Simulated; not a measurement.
**MgTe, first-principles data**

MgTe:
Space group P4/nmm, origin choice 1 (No. 129); a = 5.537 Å, b = 5.537 Å, c = 4.185 Å, α = 90.00°, β = 90.00°, γ = 90.00°

```
atom  site  symmetry       x       y       z
----  ----  --------  ------  ------  ------
Mg      2c       4mm  0.5000  0.0000  0.1644
Te      2a      -4m2  0.0000  0.0000  0.0000
```

Space group P4/nmm (No. 129); conventional cell a = b = 5.5369 Å, c = 4.1852 Å, α = β = γ = 90.00°.

Method: plane-wave PAW PBE+D3(BJ). The cell and atoms are relaxed at this level. Other levels are named where they apply.

Cell and energy:

```yaml
volume_per_atom: 32.08 Å³
density: 3.93 g/cm³
Formation energy from the elements (no fitted shifts): -0.35 eV/atom
```

Electronic structure:

```yaml
electronic_character: metallic (no gap)
Density of states at the Fermi level: 0.15 states/eV per atom (mean over ±0.08 eV)
```

A made-up cell: these elements were put on the sites of a structure type; neither database checked (COD, Materials Project) lists it. COD files the formula under space group No. 186. Whether it is the stable phase at ambient conditions was not checked. The cell was relaxed with PBE+D3(BJ) under the symmetry of its start; whether a distortion lowers the energy is not shown. The references are the lowest solids computed at this level, not always the standard phases. Scalar-relativistic: spin–orbit coupling is off unless named, which matters more the heavier the elements.

Potentials: the earlier of the program's two PAW sets.
